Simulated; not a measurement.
Theory: DFT PBE, scalar-relativistic, plane waves, PAW. Settings: cutoff 420 eV, Γ-centred meshes no coarser than 0.19 Å⁻¹ for metals and 0.3 Å⁻¹ for insulators (2π included), Gaussian smearing.

These are static lattice energies at zero pressure. The comparison covers the computed candidates alone. The k mesh leaves about 4 meV/atom of noise in metals. No run is spin-polarised.

Question: Which is lower for LiRu3, the A15 or the BiF3 (D0_3) structure, and by how much?

Answer: The BiF3 (D0_3) structure, by 58 meV/atom. It takes 13.3 Å³/atom against 13.4.

Time and hardware: 4 of the runs behind this (PBE cell relaxation) needed 4.7 to 32 s of wall time each, on 1 to 2 threads of Arm Neoverse V1 or Intel Xeon 6975P-C (Granite Rapids), where recorded. Some shared hosts; development build.
